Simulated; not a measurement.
Input:

Input:
```yaml
crystal:
  lattice:
    - [0.0, 4.0847838152, -5.7857412214]
    - [0.0, 4.0847838152, 5.7857412214]
    - [4.0699750281, 0.0, 0.0]
  atoms:
    - { symbol: Ga, position: [0.6394919606, 0.3605080394, 0.5] }
    - { symbol: Ga, position: [0.1061556209, 0.3679513979, 0.0] }
    - { symbol: Ga, position: [0.6320486021, 0.8938443791, 0.0] }
    - { symbol: Ga, position: [0.1234332845, 0.8765667155, 0.5] }
    - { symbol: Bi, position: [0.4994399217, 0.5005600783, 0.0] }
    - { symbol: As, position: [0.9990962134, 0.0009037866, 0.0] }
    - { symbol: As, position: [0.4994851071, 0.9991507103, 0.5] }
    - { symbol: As, position: [0.0008492897, 0.5005148929, 0.5] }
kpoints:
  mp_grid: { grid: [6, 6, 10] }
  band_path:
    path:
      - [[0.0, 0.0, 0.0], [-0.5, 0.5, 0.0], [-0.3746120819, 0.6253879181, 0.0]]  # Γ-Y-C_0
      - [[0.3746120819, 0.3746120819, 0.0], [0.0, 0.0, 0.0], [0.0, 0.0, 0.5], [0.3746120819, 0.3746120819, 0.5]]  # Σ_0-Γ-Z-A_0
      - [[-0.3746120819, 0.6253879181, 0.5], [-0.5, 0.5, 0.5], [-0.5, 0.5, 0.0]]  # E_0-T-Y
      - [[0.0, 0.0, 0.0], [0.0, 0.5, 0.0], [0.0, 0.5, 0.5], [0.0, 0.0, 0.5], [-0.5, 0.5, 0.5]]  # Γ-S-R-Z-T
    npoints: 10
basis: { xc_grid: 2 }
hamiltonian:
  xc: lda
  pseudopotentials: { kind: paw }
scf:
  n_extra_bands: 16
  convergence: { dr2_threshold: 0.0000000001 }
  occupations: { method: gaussian, width: 0.05 }
checkpoint: { write: metal.run }
output:
  forces: true
  stress: true
  eigenvalues: true
  cutoff_correction: 700 eV
  dos:
    e_range: [-15.0, 12.0]
    de: 0.05
    nscf_kmesh: { grid: [10, 10, 15] }
    projected: { site_lists: { cell: [As, Bi, Ga] } }
```

Output (shortened):

```
Pseudopotential: Ga, paw, valence charge 13
Pseudopotential: Bi, paw, valence charge 15
Pseudopotential: As, paw, valence charge 15
Functional definition: SPW92
Crystal: 8 atoms, lattice volume = 192.376 Å³
Basis set: ecut = 420 eV, 3795 PW (Γ), exchange–correlation on 96×96×60 points (8 copies of the dense FFT grid, shifted against one another)
Bands: 72, of which v1, the nominal top of the filled ones, is band 56 counted from 1 (55 counted from 0)
Symmetry: 4 space group operations
Space group: Amm2 (ITA 38), of the structure as read, at distance tolerance 5.8e-5 Å
k-points: 78 of 360 (time reversal used)
SCF iter   1: F=—  HF=-41236.204879 eV  |F-HF|=—  |Δ(HF+E_count)|=         —  Δρ=5.25e-3  dr2=4.89e-2  ethr=1.77e-3  ⟨swp⟩=6.0  Hψ=22660  notcnv=0  defer=39
preconditioner: auto → Resta (q_TF=auto, 2.493 Å⁻¹)
SCF iter   2: F=—  HF=-41236.191139 eV  |F-HF|=—  |Δ(HF+E_count)|=   1.37e-2  Δρ=2.54e-3  dr2=9.46e-3  ethr=4.37e-5  ⟨swp⟩=2.9  Hψ=11082  notcnv=0  defer=749
preconditioner: auto → Kerker (q_TF=auto, 2.493 Å⁻¹)
SCF iter   3: F=—  HF=-41236.189499 eV  |F-HF|=—  |Δ(HF+E_count)|=   1.64e-3  Δρ=8.75e-4  dr2=9.51e-4  ethr=8.45e-6  ⟨swp⟩=2.0  Hψ=5755  notcnv=0  defer=749
SCF iter   4: F=—  HF=-41236.189403 eV  |F-HF|=—  |Δ(HF+E_count)|=   9.57e-5  Δρ=3.05e-4  dr2=2.23e-4  ethr=8.49e-7  ⟨swp⟩=2.0  Hψ=7616  notcnv=0  defer=749
SCF iter   5: F=—  HF=-41236.189390 eV  |F-HF|=—  |Δ(HF+E_count)|=   1.29e-5  Δρ=1.23e-4  dr2=6.11e-5  ethr=1.99e-7  ⟨swp⟩=2.0  Hψ=6617  notcnv=0  defer=749
SCF iter   6: F=—  HF=-41236.189394 eV  |F-HF|=—  |Δ(HF+E_count)|=   3.79e-6  Δρ=5.02e-5  dr2=9.66e-6  ethr=5.46e-8  ⟨swp⟩=2.0  Hψ=9188  notcnv=0  defer=749
SCF iter   7: F=—  HF=-41236.189394 eV  |F-HF|=—  |Δ(HF+E_count)|=   4.62e-8  Δρ=1.37e-5  dr2=8.21e-7  ethr=8.63e-9  ⟨swp⟩=2.0  Hψ=9195  notcnv=0  defer=751
SCF iter   8: F=—  HF=-41236.189394 eV  |F-HF|=—  |Δ(HF+E_count)|=   2.78e-7  Δρ=7.05e-6  dr2=1.68e-7  ethr=7.33e-10  ⟨swp⟩=2.0  Hψ=9188  notcnv=0  defer=751
SCF iter  14: F=-41236.189394 eV  HF=-41236.189394 eV  |F-HF|=7.28e-12  |Δ(HF+E_count)|=  1.16e-10  Δρ=1.41e-7  dr2=5.61e-11  ethr=1.00e-12  ⟨swp⟩=9.9  Hψ=27408  notcnv=0
SCF 1 converged in 14 iterations: F = -41236.189394 eV  dr2 = 5.61e-11
NSCF: frozen V_eff on 114 k-points
NSCF: frozen V_eff on 248 k-points
SCF converged after 14 iterations
Free energy (F): -41236.189394 eV
Harris-Foulkes:  -41236.189394 eV  (|F-HF|=7.28e-12)
Internal energy: -41236.188641 eV  (E = F + TS)
E sigma→0 (E₀):  -41236.189017 eV
Entropy (-TS):   -0.000753 eV (-0.094 meV/atom)
Estimated correction to a cutoff of 700 eV: -0.009601 eV
Fermi energy:    8.549541 eV
--- Per-component energies (eV) ---
  E_band       = -1147.037790
  E_kinetic    = 1083.157926
  E_local      = -15629.980134  (includes V_loc(G=0)·N_el)
  E_nonlocal   = 271.273706
  E_hartree    = 7504.643038
  E_xc         = -663.446218
  E_vxc        = -618.955669  (∫ρ·V_xc dr)
  E_paw        = -23264.434433  (= ΣΔE_a)
  E_vpaw       = -1261.818606  (= ΣTr[D̂ρ^β])
  E_aug_tail   = -0.001020  (compensation charges beyond the density's cutoff)
  E_ewald      = -10550.536231
  E_core_change = 13.134725  (= ΣΔE_core)
  E_smearing   = -0.000753  (= −TS)
  E_closure    =  0.000000  (closes the sum)
  Σ components = -41236.189394   (vs F -41236.189394, Δ=0.00e0)
  [band-id]    e_kinetic+e_local+e_nonlocal+2·e_hartree+e_vxc+e_vpaw+e_augmentation_tail = -1147.037722   (vs E_band -1147.037790, Δ=6.84e-5)
--- Forces (eV/Å), atoms counted from 1 ---
  atom   1  Ga     0.00000000     0.00000000    -0.00060358
  atom   2  Ga     0.00000000    -0.00035170     0.00030696
  atom   3  Ga     0.00000000     0.00035170     0.00030696
  atom   4  Ga     0.00000000     0.00000000     0.00126754
  atom   5  Bi     0.00000000     0.00000000    -0.00103714
  atom   6  As     0.00000000     0.00000000    -0.00075538
  atom   7  As     0.00000000     0.00015887     0.00025739
  atom   8  As     0.00000000    -0.00015887     0.00025739
  max |Σ_I F_I| component: 1.41e-7 eV/Å
--- Stress (GPa, compression-positive) ---
       -0.001890       0.000000       0.000000
        0.000000       0.003342       0.000000
        0.000000       0.000000       0.001681
  P = ⅓ Tr σ = 0.0010 GPa (0.010 kbar)
--- Band table (eV; the first three rows and the last of 78) ---
  k-point 0: bands = ["-27.4546", "-27.4507", "-27.4486", "-27.4395", "-27.4371", "-27.3880", "-27.3873", "-27.3837", "-27.3836", "-27.3788", "-27.3782", "-27.3704", "-27.3703", "-27.3675", "-27.3672", "-13.9192", "-13.9187", "-13.9128", "-13.8662", …
  k-point 1: bands = ["-27.4546", "-27.4506", "-27.4486", "-27.4395", "-27.4371", "-27.3879", "-27.3873", "-27.3837", "-27.3836", "-27.3788", "-27.3782", "-27.3705", "-27.3703", "-27.3675", "-27.3672", "-13.9191", "-13.9165", "-13.9135", "-13.8649", …
  k-point 2: bands = ["-27.4547", "-27.4504", "-27.4486", "-27.4394", "-27.4372", "-27.3877", "-27.3871", "-27.3838", "-27.3837", "-27.3787", "-27.3782", "-27.3705", "-27.3704", "-27.3674", "-27.3671", "-13.9190", "-13.9172", "-13.9093", "-13.8609", …
  k-point 77: bands = ["-27.4549", "-27.4497", "-27.4486", "-27.4394", "-27.4373", "-27.3872", "-27.3866", "-27.3840", "-27.3839", "-27.3787", "-27.3781", "-27.3707", "-27.3706", "-27.3671", "-27.3669", "-13.9242", "-13.9185", "-13.8969", "-13.8541", …
```

Cost: around 10 core-minutes (rough) on shared cores.

The first step of the workflow began from a Materials Project structure, measured or hypothetical; the Crystallography Open Database copy checked does not list it. Its standing as an ambient phase is unchecked. Symmetry was held in the LDA relaxation; of distortions, only those at the zone centre were tested. Spin–orbit coupling is left out wherever it is not named.

Potentials: the later of the program's two PAW sets.

The program is a plane-wave DFT code.
